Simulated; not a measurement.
## What a change of settings does to a run on SbMo

The cell was built from the rocksalt type and relaxed in the same program, and has space group Fm-3m; it needn't be a known or the stable phase.

First run: DFT, PBEsol, PAW with the program's default frozen-core files, scalar-relativistic.

Command: `dft run input.yaml --threads 1 --pin off --max-ram 2048MiB --backend cpu --events-out ev --progress --plain --runs-dir out` The run took 4.5 s on 1 thread of Arm Neoverse V2 (shared host).

```yaml
crystal:
  lattice:
    - [0.0, 2.7602407532, 2.7602407532]
    - [2.7602407532, 0.0, 2.7602407532]
    - [2.7602407532, 2.7602407532, 0.0]
  atoms:
    - { symbol: Mo, position: [0.0, 0.0, 0.0] }
    - { symbol: Sb, position: [0.5, 0.5, 0.5] }
kpoints:
  mp_grid: { grid: [10, 10, 10] }
  band_path:
    path:
      - [0.0, 0.0, 0.0]
      - [0.5, 0.0, 0.5]
      - [0.625, 0.25, 0.625]
      - [0.375, 0.375, 0.75]
      - [0.0, 0.0, 0.0]
      - [0.5, 0.5, 0.5]
      - [0.5, 0.25, 0.75]
      - [0.5, 0.0, 0.5]
    npoints: 5
scf:
  occupations: { method: fermi_dirac, width: 0.03 }
hamiltonian:
  xc: pbesol
  pseudopotentials: { kind: paw }
output:
  forces: true
  stress: true
  eigenvalues: true
  efg: { contact_densities: true }
```

Result: converged; pressure -4.90 GPa; 6 SCF iterations.

Spin polarisation is left out, and whether a magnetic state lies lower isn't shown here.

No spin–orbit coupling, which matters for the heavy atoms here.

The input is then changed:

```diff
@@ -8,5 +8,5 @@
     - { symbol: Sb, position: [0.5, 0.5, 0.5] }
 kpoints:
-  mp_grid: { grid: [10, 10, 10] }
+  mp_grid: { grid: [12, 12, 12] }
   band_path:
     path:
@@ -30,3 +30,5 @@
   eigenvalues: true
   efg: { contact_densities: true }
+basis:
+  ecutwfc: "350 eV"
```

What does the second run give?

It converged; energy at zero smearing +5.9 meV/atom from the first run; pressure -4.83 GPa; 6 SCF iterations.
